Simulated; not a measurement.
CaF2 (fluorite)

```
CaF2
1.0
    0.00000     2.75548     2.75548
    2.75548     0.00000     2.75548
    2.75548     2.75548     0.00000
Ca F
1 2
Direct
  0.00000   0.00000   0.00000
  0.75000   0.75000   0.75000
  0.25000   0.25000   0.25000
```

E(V) scan at fixed shape, V₀ the volume above. Symmetry pins the atoms to their sites.

Calculation: PBE (plane waves to 420 eV, PAW, scalar-relativistic). k mesh 8×8×8 (Γ-centred), Fermi-Dirac smearing 0.05 eV. The energy includes the smearing's −TS. Compression counts positive. CaF2 was relaxed with its symmetry unable to fall. The relaxation of CaF2 began in Pca2_1 and ended in this group. The zero of ΔE is the relaxed starting cell.

```tsv
V (Å³/atom)	ΔE (meV/atom)
12.553	40.9
12.832	25.2
13.111	13.6
13.390	5.9
13.669	1.4
13.948	0.0
14.227	1.2
14.505	5.0
14.784	10.9
15.063	18.7
15.342	withheld
```

Fit a third-order Birch-Murnaghan form (E₀, V₀, B₀, B₀′ free) to the given rows and predict ΔE at V = 15.342.

Least squares on the 10 given rows: ΔE = E₀ + (9V₀B₀/16)·y²·[2 + (B₀′ − 4)y], y = (V₀/V)^(2/3) − 1, with V₀ = 13.950 Å³/atom, B₀ = 77.59 GPa (160.2 GPa = 1 eV/Å³; the term in eV is multiplied by 1000), B₀′ = 4.36, E₀ = -0.01 meV/atom; root-mean-square residual 0.04 meV/atom. At 15.342 the fit gives 28.4 meV/atom; the calculation gives 28.3 meV/atom, so the extrapolation is off by 0.1 (+0.4 %). For the pressure the fit gives -6.0 GPa against the computed -6.0 GPa.

(A scan under strain: stresses follow from slopes of the energy per volume, elastic moduli from its curvatures.)
